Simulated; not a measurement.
**How far is this TiMn₂ from the hull?**

These are results of DFT PBE, scalar-relativistic, plane waves, PAW, not measurements. Settings: cutoff 420 eV, Γ-centred meshes spaced at most about 0.3 Å⁻¹, and about 0.25 Å⁻¹ or finer for metals (2π included), Gaussian smearing. No cell keeps a magnetic moment.

Energies over the elements count from the elements' standard structures at the same level, with no fitted energy shifts.

Temperature and zero-point effects are left out.

The competitors are the elements and 2 reference phases of this chemical system (from databases or known types: Ti5Mn7, TiMn2), relaxed at the same level; other known phases may be missing.

The candidate was reached from: random cell.

Space group P4/mmm (No. 123). a = 3.122 Å, b = 3.122 Å, c = 8.907 Å, α = 90.00°, β = 90.00°, γ = 90.00°
```tsv
atom	site	symmetry	x	y	z
Ti	2h	4mm	0.5000	0.5000	0.2588
Mn	1a	4/mmm	0.0000	0.0000	0.0000
Mn	1c	4/mmm	0.5000	0.5000	0.0000
Mn	2e	mmm.	0.5000	0.0000	0.5000
```

Task: Is it stable, and against what?

Result: Not the lowest form: another structure of the same formula lies lower. Its formation energy is 0.517 eV/atom. The lowest competing phase at this composition is this:

```tsv
phase	space group	source	share of atoms	ΔE_f (eV/atom)
TiMn2	P6_3/mmc (No. 194)	Materials Project	1.0000	-0.263
```

The candidate lies 0.78 eV/atom above this phase. The candidate matches no cell in the subsets of the Crystallography Open Database and the Materials Project at hand. The margin is far too high for a likely synthesis.
